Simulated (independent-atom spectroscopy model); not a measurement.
Calculated for a thin film: kinematic factor at the mean atomic weight, Rutherford cross section in the laboratory frame with L'Ecuyer screening, area = atoms × cross section. Energy loss, isotope splitting and nuclear resonances are left out, resolution is ideal, and atoms about as light as the ion give no peak. Conditions: 1 MeV ⁴He ions, scattering angle 150°.

**Question.** Which composition gives this spectrum?

```
energy (keV)  relative intensity
         385                10.5
         688                15.4
         843                56.0
         863               100.0
```

In this model the signal per atom, relative to the largest, is 0.0300 for the peak at 385, 0.206 for the peak at 688, 0.747 for the peak at 843, 1.00 for the peak at 863.

A. Sr₃Ca₃Ru₄O₁₄
B. SrCa₃Ru₂O₈
C. SrCaRu₂O₆
D. SrCa₃Ru₄O₁₂

**Answer.** A. Assignments: 385 O, 688 Ca, 843 Sr, 863 Ru. Intensity over signal per atom gives O 10.5/0.0300 ≈ 350, Ca 15.4/0.206 ≈ 75, Sr 56.0/0.747 ≈ 75, Ru 100.0/1.00 ≈ 100, in the ratio 14 : 3 : 3 : 4.
